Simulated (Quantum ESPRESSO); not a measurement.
pw.x input (Quantum ESPRESSO 7.5; PBE, PseudoDojo standard norm-conserving files, scalar-relativistic):

```
&CONTROL
  calculation = 'scf'
  pseudo_dir = './pseudo'
  outdir = './out'
  tprnfor = .true.
  tstress = .true.
/
&SYSTEM
  ibrav = 0
  nat = 4
  ntyp = 3
  ecutwfc = 102.0
  ecutrho = 408.0
  occupations = 'smearing'
  smearing = 'fd'
  degauss = 0.002
  nbnd = 43
/
&ELECTRONS
  conv_thr = 4e-10
/
ATOMIC_SPECIES
Se 78.9710 Se.upf
Cd 112.4140 Cd.upf
Te 127.6000 Te.upf
CELL_PARAMETERS angstrom
  4.453446866000   0.000000000000   0.000000000000
  0.000000000000   4.453446866000   0.000000000000
  0.000000000000   0.000000000000   6.262726542000
ATOMIC_POSITIONS crystal
Se   0.500000000000   0.500000000000   0.000000000000
Cd   0.500000000000   0.000000000000   0.767406028000
Cd   0.000000000000   0.500000000000   0.232593972000
Te   0.000000000000   0.000000000000   0.500000000000
K_POINTS automatic
6 6 4 0 0 0
```

End of the output:

```

[...]
     the Fermi energy is     8.0330 ev
!    total energy              =   -1153.53148207 Ry
     estimated scf accuracy    <          2.3E-11 Ry
     smearing contrib. (-TS)   =      -0.00000006 Ry
     internal energy E=F+TS    =   -1153.53148201 Ry
     The total energy is F=E-TS. E is the sum of the following terms:
     one-electron contribution =    -760.50701203 Ry
     hartree contribution      =     393.32011593 Ry
     xc contribution           =    -194.51520932 Ry
     ewald contribution        =    -591.82937659 Ry
     convergence has been achieved in  10 iterations
     Forces acting on atoms (cartesian axes, Ry/au):
     atom    1 type  1   force =     0.00000000    0.00000000    0.00000000
     atom    2 type  2   force =     0.00000000    0.00000000    0.00050509
     atom    3 type  2   force =     0.00000000    0.00000000   -0.00050509
     atom    4 type  3   force =     0.00000000    0.00000000    0.00000000
     Total force =     0.000714     Total SCF correction =     0.000028
     Computing stress (Cartesian axis) and pressure
          total   stress  (Ry/bohr**3)                   (kbar)     P=       25.88
   0.00017591   0.00000000   0.00000000           25.88        0.00        0.00
   0.00000000   0.00017591   0.00000000            0.00       25.88        0.00
   0.00000000   0.00000000   0.00017591            0.00        0.00       25.88
```
In a gapped system the printed Fermi energy is only some level inside the gap.

Spin-orbit coupling is not included.

Geometry relaxed with PBEsol.
